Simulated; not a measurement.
In PBEsol in a plane-wave PAW code, CdSnN$_{2}$ in the trigonal phase (R-3m; Cd on 3a, Sn on 3b, N on 6c) relaxes to a = 3.250 Å, c = 16.578 Å. Cd has 6 nearest neighbours from 2.44 Å (octahedral); Sn has 6 nearest neighbours from 2.23 Å (octahedral); N has 6 nearest neighbours from 2.23 Å (octahedral). Against the elements it lies at 0.27 eV/atom, with no fitted shifts.

Electronic character: no gap, with almost no states at the Fermi level (zero-gap or semimetallic).

The highest mode at Γ lies at 527 cm⁻¹.

The start of the workflow was typed in or built on a structure type; neither database checked (COD, Materials Project) lists it. Its standing as an ambient phase is unchecked. The PBEsol relaxation kept the symmetry of its start; of distortions, only those at the zone centre were tested. Its formation energy is positive at this level, so the cell may be metastable or incomplete. As this level gives no gap, phonon frequencies hold no LO–TO term and depend on the k-mesh and smearing (Fermi–Dirac, 0.1 eV here). The references are the lowest solids computed at this level, not always the standard phases (solids in place of the gases). Spin–orbit coupling is left out wherever it is not named.

Potentials: the earlier of the program's two PAW sets. The files were generated under PBE; for other functionals the program regenerates the frozen cores, and for LDA and PBEsol the local potential too.
